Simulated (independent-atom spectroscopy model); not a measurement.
Simulated ion backscattering from a thin film (Rutherford cross sections with L'Ecuyer screening, mean atomic weights, no energy loss or resonances); ideal resolution, and atoms about as light as the ion give no peak. Conditions: 0.3 MeV ¹H ions, scattering angle 170°.

Q: Which composition gives this spectrum?

| energy (keV) | relative intensity |
| --- | --- |
| 281.7 | 56.2 |
| 292.8 | 72.8 |
| 294.0 | 100.0 |

In this model the signal per atom, relative to the largest, is 0.141 for the peak at 281.7, 0.728 for the peak at 292.8, 1.00 for the peak at 294.0.

A. Ho₂Cu₂Au₃
B. HoCu₄Au
C. Ho₂Cu₄Au
D. Ho₂Cu₃Au₂

A: B. Assignments: 281.7 Cu, 292.8 Ho, 294.0 Au. Intensity over signal per atom gives Cu 56.2/0.141 ≈ 400, Ho 72.8/0.728 ≈ 100, Au 100.0/1.00 ≈ 100, in the ratio 4 : 1 : 1.
